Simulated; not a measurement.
Ce in space group Cmcm (No. 63; Ce on 4c) at seven volumes, r²SCAN+D4 in a plane-wave PAW code, shape and atoms relaxed at each. One row is withheld.

```
V (Å³/atom)  P (GPa)
-----------  -------
22.691          5.51
23.439             ?
24.187          1.55
24.935          0.00
25.684         -1.29
26.432         -2.41
27.180         -3.38
```

Task: Fit the shown pressures and predict the withheld one.

Result: P = (3/2)B₀(x^(7/2) − x^(5/2))[1 + (3/4)(B′ − 4)(x − 1)] with x = (V₀/V)^(2/3). Least squares on the six rows gives V₀ = 24.941 Å³/atom, B₀ = 47.3 GPa, B′ = 4.39. At V = 23.439, x = 1.0423 and P = 3.37 GPa. The run itself gave 3.39 GPa.

The workflow started from an entry of the Crystallography Open Database (COD), which files this formula under 3 space groups. It is not the phase usual at ambient conditions (space group No. 225). The r²SCAN+D4 relaxation kept the symmetry of its start; whether a distortion lowers the energy is not shown. The workflow began spin-polarised and lost its moments. The 4f shell is in the valence. No Hubbard U is applied. The pairwise dispersion correction was not fitted to metals. Spin–orbit coupling is left out wherever it is not named.

Potentials: the later of the program's two PAW sets.
